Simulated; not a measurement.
SnIr3N, first-principles data

SnIr$_{3}$N:
Space group Pm-3m (No. 221); a = b = c = 4.131 Å, α = β = γ = 90.00°

| atom | site | symmetry | x | y | z |
|---|---|---|---|---|---|
| Sn | 1a | m-3m | 0.0000 | 0.0000 | 0.0000 |
| Ir | 3c | 4/mm.m | 0.0000 | 0.5000 | 0.5000 |
| N | 1b | m-3m | 0.5000 | 0.5000 | 0.5000 |

Space group Pm-3m (No. 221), anti-perovskite; conventional cell a = 4.1306 Å, b = 4.1306 Å, c = 4.1306 Å, α = 90.00°, β = 90.00°, γ = 90.00°.

Method: plane-wave PAW PBEsol. The cell and atoms are relaxed at this level. Other levels are named where they apply.

Cell and energy:

```
Property                                                           Result
-----------------------------------------------------  ------------------
Volume per atom                                                  14.09 Å³
Density                                                       16.71 g/cm³
Formation energy from the elements (no fitted shifts)  59 kJ/mol of atoms
```

Electronic structure:

```
Item                                                                         Value
------------------------------------  --------------------------------------------
Electronic character                                             metallic (no gap)
Density of states at the Fermi level  0.83 states/eV per atom (mean over ±0.08 eV)
Gap with spin–orbit coupling                                       none (metallic)
```

Magnetism:

```
Property                                           Value
--------------  ----------------------------------------
Magnetic order  non-magnetic (starting moments vanished)
```

Mechanics:

```
Quantity                                                               Result
-------------------------------------  --------------------------------------
Bulk modulus (Birch–Murnaghan fit)                                    256 GPa
Pressure derivative B′                                                    5.0
Elastic constants (relaxed ions, GPa)        C11 = 316, C12 = 224, C44 = -9.3
Mechanical stability                   unstable (C has a negative eigenvalue)
```

Phonons:

```
Quantity                                                 Result
-----------------------------  --------------------------------
Highest zone-centre frequency                          28.7 meV
Zone-centre stability          unstable, softest mode 195i cm⁻¹
```

The start of the workflow was typed in or built on a structure type; neither database checked (COD, Materials Project) lists it. Its standing as an ambient phase is unchecked. The PBEsol relaxation kept the symmetry of its start. The workflow began spin-polarised and lost its moments. The volume moved by 18 % from the start of the relaxation. Its formation energy is positive at this level, so the cell may be metastable or incomplete. As this level gives no gap, shear constants depend on the k-mesh and smearing (Fermi–Dirac, 0.1 eV here). As this level gives no gap, phonon frequencies hold no LO–TO term and depend on the k-mesh and smearing (Fermi–Dirac, 0.1 eV here). On the denser mesh and wider smearing of the elastic run this cell carries a stress of 0.3 GPa. The references are the lowest solids computed at this level, not always the standard phases (solids in place of the gases). Scalar-relativistic: spin–orbit coupling is off unless named, which matters more the heavier the elements.

Potentials: the earlier of the program's two PAW sets. The files were generated under PBE; for other functionals the program regenerates the frozen cores, and for LDA and PBEsol the local potential too.
